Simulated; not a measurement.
BaIF:
```yaml
crystal:
  lattice:
    - [4.63772, 0.00000, 0.00000]
    - [0.00000, 4.63772, 0.00000]
    - [0.00000, 0.00000, 8.46488]
  atoms:
    - { symbol: Ba, position: [0.50000, 0.00000, 0.16535] }
    - { symbol: Ba, position: [0.00000, 0.50000, 0.83465] }
    - { symbol: I, position: [0.50000, 0.00000, 0.65628] }
    - { symbol: I, position: [0.00000, 0.50000, 0.34372] }
    - { symbol: F, position: [0.00000, 0.00000, 0.00000] }
    - { symbol: F, position: [0.50000, 0.50000, 0.00000] }
```

Relaxed with PBE. Special points in fractions of this cell's reciprocal vectors: Γ (0.000, 0.000, 0.000); X (0.000, 0.500, 0.000); M (0.500, 0.500, 0.000); Z (0.000, 0.000, 0.500); R (0.000, 0.500, 0.500); A (0.500, 0.500, 0.500).

Task: List the band energies nearest the valence-band maximum at these points for plane-wave PAW PBE.

Result: In eV from the valence-band maximum; about four levels below and three above (degenerate sets whole), none deeper than 8.9 eV; points with the same levels are listed once.

```csv
k,below,above
Γ,-0.68 -0.68 -0.12 0.00 0.00,4.06 4.53 4.54
X,-0.50 -0.50 -0.33 -0.33,4.87 4.87 5.06 5.06
M,-0.72 -0.72 -0.69 -0.69,4.92 4.92 6.12 6.12
Z,-0.64 -0.64 -0.52 -0.04 -0.04,4.36 4.71 5.49
R,-0.49 -0.49 -0.26 -0.26,5.07 5.07 5.58 5.58
A,-0.73 -0.73 -0.68 -0.68,5.95 5.95 6.02 6.02
```

Space group P4/nmm. Its axis ratio c/a = 1.83 departs by over 6 % from that of the usual cell of this phase: another minimum, or an error of the functional. The cell was relaxed with PBE under the symmetry of its start; its stability against distortions is not shown here. Spin–orbit coupling is left out wherever it is not named.

Potentials: the later of the program's two PAW sets.
